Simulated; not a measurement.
CdSiP$_{2}$ (chalcopyrite, I-42d) under volume change, r²SCAN in a plane-wave PAW code, shape and atoms relaxed at each volume.

```json
[
 {"V (Å³/atom)": "19.330", "E − E(relaxed) (meV/atom)": "52.8", "P (GPa)": "9.62", "gap on the k-mesh (eV)": "1.33"},
 {"V (Å³/atom)": "19.967", "E − E(relaxed) (meV/atom)": "22.2", "P (GPa)": "5.89", "gap on the k-mesh (eV)": "1.43"},
 {"V (Å³/atom)": "20.605", "E − E(relaxed) (meV/atom)": "5.2", "P (GPa)": "2.71", "gap on the k-mesh (eV)": "1.52"},
 {"V (Å³/atom)": "21.242", "E − E(relaxed) (meV/atom)": "0.0", "P (GPa)": "0.00", "gap on the k-mesh (eV)": "1.60"},
 {"V (Å³/atom)": "21.879", "E − E(relaxed) (meV/atom)": "4.7", "P (GPa)": "-2.30", "gap on the k-mesh (eV)": "1.68"},
 {"V (Å³/atom)": "22.516", "E − E(relaxed) (meV/atom)": "17.8", "P (GPa)": "-4.25", "gap on the k-mesh (eV)": "1.74"},
 {"V (Å³/atom)": "23.154", "E − E(relaxed) (meV/atom)": "38.1", "P (GPa)": "-5.90", "gap on the k-mesh (eV)": "1.78"}
]
```

Problem. What does a third-order Birch–Murnaghan fit give for V₀, B₀ and B′?

Solution. V₀ = 21.24 Å³/atom, B₀ = 82.8 GPa, B′ = 4.4.

Problem. How does the gap respond to pressure near equilibrium?

Solution. dE_g/d ln V ≈ 2.5 eV, so dE_g/dP = −(dE_g/d ln V)/B₀ ≈ -30 meV/GPa (for the gap sampled on this mesh).

The r²SCAN relaxation kept the symmetry of its start. Scalar-relativistic: spin–orbit coupling is off unless named, which matters more the heavier the elements.

Potentials: the later of the program's two PAW sets.
